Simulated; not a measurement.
Be₂S₅: a first pass over candidate cells

The calculation used an electronic-structure code, DFT PBE, scalar-relativistic, plane waves, PAW. Each cell gets a short relaxation within its symmetry: 420 eV, a coarse mesh through Γ, smearing of 0.2 eV, at most 16 steps to 0.08 eV/Å and 0.8 GPa. No spin polarisation. Energies are free energies per atom, good to about 0.1 eV/atom between metallic cells, end volumes are rough, and groups of ends are read at 0.1 Å.

The candidates are structure types from databases with the species swapped, cells proposed by chemical analogy and random cells on Wyckoff sites, with guessed sizes.

| # | made from | sites | V start (Å³/atom) |
| --- | --- | --- | --- |
| 1 | random sites (P-62m) | Be 2e; S 3g, 2c | 22.4 |
| 2 | random sites (P4/mmm) | Be 2g; S 4n, 1a | 18.3 |
| 3 | random sites (R-3m) | Be 6c; S 9d, 3b, 3a | 23.4 |
| 4 | random sites (I4/mmm) | Be 4d; S 8g, 2b | 20.6 |
| 5 | random sites (P-6m2) | Be 1b, 1a; S 2g, 3j | 21.0 |
| 6 | random sites (R-3m) | Be 6c; S 6c, 9e | 20.3 |
| 7 | random sites (P4/mmm) | Be 2g; S 2h, 2e, 1b | 19.2 |
| 8 | proposed by analogy (P3m1) | Be 1a, 3d; S 3d, 1c, 3d, 3d | 20.0 |
| 9 | Cu5Ge2 cell (R3m) | Be 3a, 3a; S 3a, 3a, 3a, 3a, 3a | 17.8 |
| 10 | Ga2Te5 cell (I4/m) | Be 4d; S 8h, 2a | 20.6 |
| 11 | random sites (I4/mmm) | Be 4d; S 8g, 2a | 21.9 |
| 12 | random sites (Amm2) | Be 4e; S 2b, 8f | 18.4 |
| 13 | random sites (P6/mmm) | Be 2e; S 3g, 1a, 1b | 22.4 |
| 14 | proposed by analogy (Pmmn) | Be 4e; S 4e, 2a, 4e | 18.1 |
| 15 | random sites (P-6) | Be 1b, 1a; S 1f, 1d, 3j | 21.6 |
| 16 | Li5Sn2 cell (R-3m) | Be 6c; S 3b, 6c, 6c | 21.7 |
| 17 | Ta2O5 cell (C2) | Be 4c; S 4c, 4c, 2b | 16.4 |
| 18 | Ta2O5 cell (P2/m) | Be 2m; S 2n, 2m, 1c | 23.3 |
| 19 | random sites (P-6m2) | Be 1a, 1b; S 3k, 1c, 1e | 19.7 |
| 20 | proposed by analogy (C2) | Be 4c; S 4c, 4c, 2a | 18.0 |
| 21 | random sites (C222) | Be 4e; S 2d, 8l | 22.2 |
| 22 | Nb2O5 cell (C2/m) | Be 4i; S 4i, 2a, 4i | 24.6 |
| 23 | Cu5Ge2 cell (R-3m) | Be 6c; S 6c, 6c, 3a | 18.2 |

Q: What does the screen give?

A: The lowest end has space group P3m1 (No. 156) and 24.5 Å³/atom; only candidate 8 reaches it. The lowest start before relaxing, candidate 8, is that one. 1 other end lies within 0.1 eV/atom of it, so the top isn't resolved yet.

| # | E start (eV/atom) | E end (eV/atom) | end group | V end (Å³/atom) | finished | same end as |
| --- | --- | --- | --- | --- | --- | --- |
| 8 | 0.18 | 0.00 | P3m1 | 24.5 | yes | - |
| 20 | 0.24 | 0.09 | C2 | 17.4 | yes | - |
| 23 | 1.26 | 0.16 | R-3m | 16.6 | stopped early | - |
| 17 | 0.86 | 0.17 | C2 | 19.8 | yes | - |
| 14 | 1.02 | 0.20 | Pmmn | 21.1 | stopped early | - |
| 12 | 1.81 | 0.28 | Amm2 | 21.0 | yes | - |
| 10 | 0.54 | 0.32 | I4/m | 17.8 | yes | - |
| 18 | 0.98 | 0.34 | P2/m | 18.7 | stopped early | - |
| 3 | 1.29 | 0.46 | R-3m | 16.3 | yes | - |
| 22 | 1.06 | 0.50 | C2/m | 19.5 | stopped early | - |
| 6 | 3.19 | 0.56 | R-3m | 33.4 | stopped early | - |
| 5 | 3.14 | 0.60 | P-6m2 | 58.7 | yes | - |
| 9 | 1.42 | 0.72 | R3m | 16.6 | yes | - |
| 21 | 0.91 | 0.74 | C222 | 21.7 | yes | - |
| 16 | 1.82 | 0.80 | R-3m | 18.4 | yes | - |
| 2 | 2.18 | 0.93 | P4/mmm | 30.3 | yes | - |
| 13 | 1.47 | 0.97 | P6/mmm | 26.9 | yes | - |
| 1 | 1.63 | 0.98 | P-62m | 19.3 | yes | - |
| 11 | 1.74 | 1.01 | I4/mmm | 20.6 | yes | - |
| 4 | 6.42 | 1.01 | I4/mmm | 20.6 | yes | 11 |
| 15 | 2.10 | 1.07 | P-62m | 19.9 | yes | - |
| 7 | 1.52 | 1.13 | P4/mmm | 20.6 | yes | - |
| 19 | 1.76 | 1.52 | P6/mmm | 15.8 | yes | - |

Energies count from the lowest end; groups are read at 0.1 Å. Cells stopped early, at the step cap or the time limit, are upper bounds. Ends are matched loosely, so a merged end can be a slightly distorted copy, and ends listed apart can be strained forms of one structure.

Weakly bound directions are ill-defined at this level, which has no dispersion term (P3m1, Amm2), and this can change margins and order among such cells. The runs shown took about 7.1 CPU minutes on AMD EPYC 9R45 96-Core Processor (Zen 5), a shared host. Some structure types and database cells were kept out of the candidates from the start, so a known form may be missing.
